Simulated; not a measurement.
# How far is this B4C3 from the hull?

The calculation used an electronic-structure code, DFT PBE, scalar-relativistic, plane waves, PAW. Settings: cutoff 420 eV, Γ-centred meshes spaced at most about 0.3 Å⁻¹, and about 0.25 Å⁻¹ or finer for metals (2π included), Gaussian smearing. No spin polarisation.

Energies over the elements count from the elements' standard structures at the same level, with no fitted energy shifts.

These are static total energies at zero pressure. The reference form of C is held partly by dispersion forces, which this level lacks.

The competitors are the elements and 3 reference phases of this chemical system (from databases or known types: B13C2, B4C, B6C), relaxed at the same level; other known phases may be missing.

The candidate was reached from: 3-, 4-connected net.

```cif
data_structure
_symmetry_space_group_name_H-M 'P 1'
_symmetry_Int_Tables_number 1
_cell_length_a 3.8525
_cell_length_b 3.8525
_cell_length_c 3.8525
_cell_angle_alpha 90.000
_cell_angle_beta 90.000
_cell_angle_gamma 90.000
_cell_volume 57.18
loop_
_atom_site_label
_atom_site_type_symbol
_atom_site_fract_x
_atom_site_fract_y
_atom_site_fract_z
_atom_site_occupancy
B1 B 0.20296 0.20296 0.79704 1
B2 B 0.79704 0.79704 0.79704 1
B3 B 0.20296 0.79704 0.20296 1
B4 B 0.79704 0.20296 0.20296 1
C1 C 0.00000 0.00000 0.50000 1
C2 C 0.50000 0.00000 0.00000 1
C3 C 0.00000 0.50000 0.00000 1
```

The lowest competing mixture at this composition:

| phase | space group | source | share of atoms | ΔE_f (eV/atom) |
| --- | --- | --- | --- | --- |
| C | - | element | 0.2857 | -0.0002 |
| B4C | Cm (No. 8) | Materials Project | 0.7143 | -0.100 |

The lowest database cell of C (-0.0002) lies slightly below the reference, hence the non-zero entry.

Question: What are the hull's energy here, the candidate's formation energy and its margin?

Answer: The hull lies at -0.071 eV/atom, the weighted sum of the last column. The candidate has 0.309 eV/atom, which is 0.38 eV/atom above it. The candidate matches no cell in the subsets of the Crystallography Open Database and the Materials Project at hand. The margin is far too high for a likely synthesis.
